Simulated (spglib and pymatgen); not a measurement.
## PbO2: a form to analyse

The cell below is in an arbitrary setting: basis, origin, orientation and order of atoms are not standard.

```xyz
6
Lattice="-4.1482 -3.2502 -5.8094 -4.4236 -4.0278 -0.8830 -0.7833 2.5563 5.4242" Properties=species:S:1:pos:R:3 pbc="T T T"
O     -7.3872    -4.5303    -3.5765
O     -5.2070    -2.6057    -2.5691
O     -7.2124    -3.1724    -0.8201
O     -5.0323    -1.2478     0.1872
Pb    -8.0299    -6.1811    -4.8483
Pb    -5.9558    -4.5560    -1.9436
```

Problem. Find the space group, the conventional cell and the occupied Wyckoff positions.

Solution. Tetragonal, point group 4/mmm, Pearson symbol tP6, rutile structure; the primitive cell holds 6 atoms. Sites, in one of the equivalent choices of origin:

Space group P4₂/mnm (No. 136); a = 4.9950 Å, b = 4.9950 Å, c = 3.4090 Å, α = 90.00°, β = 90.00°, γ = 90.00°

| atom | site | symmetry | x | y | z |
|---|---|---|---|---|---|
| Pb | 2a | m.mm | 0.0000 | 0.0000 | 0.0000 |
| O | 4f | m.2m | 0.3074 | 0.3074 | 0.0000 |

The structure is the DFT-relaxed one (GGA, GGA+U or r2SCAN) of Materials Project entry mp-20725. Worked out with spglib and pymatgen to 0.01 Å.
